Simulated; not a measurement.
Mg (simple hexagonal, space group No. 191) at seven volumes, LDA in a plane-wave PAW code, shape and atoms relaxed at each. One row is withheld.

```tsv
V (Å³/atom)	P (GPa)
21.941	3.24
22.665	?
23.388	0.87
24.111	-0.08
24.835	-0.88
25.558	-1.58
26.281	-2.17
```

### Question
Fit the shown pressures and predict the withheld one.

### Answer
P = (3/2)B₀(x^(7/2) − x^(5/2))[1 + (3/4)(B′ − 4)(x − 1)] with x = (V₀/V)^(2/3). Least squares on the six rows gives V₀ = 24.049 Å³/atom, B₀ = 29.3 GPa, B′ = 4.06. At V = 22.665, x = 1.0403 and P = 1.96 GPa. The run itself gave 1.97 GPa.

Space group P6/mmm (simple hexagonal). The workflow started from a Materials Project entry (that database holds measured and hypothetical structures alike); the Crystallography Open Database copy checked does not list it. It is not the phase usual at ambient conditions (space group No. 194). The LDA relaxation kept the symmetry of its start. At this level the phase is mechanically unstable.

Potentials: the later of the program's two PAW sets.
